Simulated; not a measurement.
Given:

Si:
```yaml
crystal:
  lattice:
    - [3.82521, 0.00000, 0.00000]
    - [-1.91261, 3.31273, 0.00000]
    - [0.00000, 0.00000, 6.32354]
  atoms:
    - { symbol: Si, position: [0.33333, 0.66667, 0.06298] }
    - { symbol: Si, position: [0.66667, 0.33333, 0.93702] }
    - { symbol: Si, position: [0.66667, 0.33333, 0.56298] }
    - { symbol: Si, position: [0.33333, 0.66667, 0.43702] }
```

This is the PBEsol-relaxed structure. Cartesian axes are those of the cell as given.

Problem. All from PBEsol in a plane-wave PAW code, unless another level is named. Predict the band gap.

Solution. 0.30 eV (indirect).

Problem. Give the electron effective mass.

Solution. 0.11, 1.1, 1.1 mₑ (principal values).

Problem. And the hole effective mass, band 1 of 2 at the edge?

Solution. 0.57 along x, 0.56 along z (mₑ).

Problem. What about the smallest direct gap on the standard path?

Solution. 0.97 eV.

Problem. Predict the conduction-band minimum.

Solution. at M (3 equivalent valleys).

Space group P6_3/mmc. The first step of the workflow began from a Materials Project structure, measured or hypothetical; the Crystallography Open Database copy checked does not list it. It is not the phase usual at ambient conditions (space group No. 227). The PBEsol relaxation kept the symmetry of its start; whether a distortion lowers the energy is not shown.

Potentials: the earlier of the program's two PAW sets. The files were generated under PBE; for other functionals the program regenerates the frozen cores, and for LDA and PBEsol the local potential too.
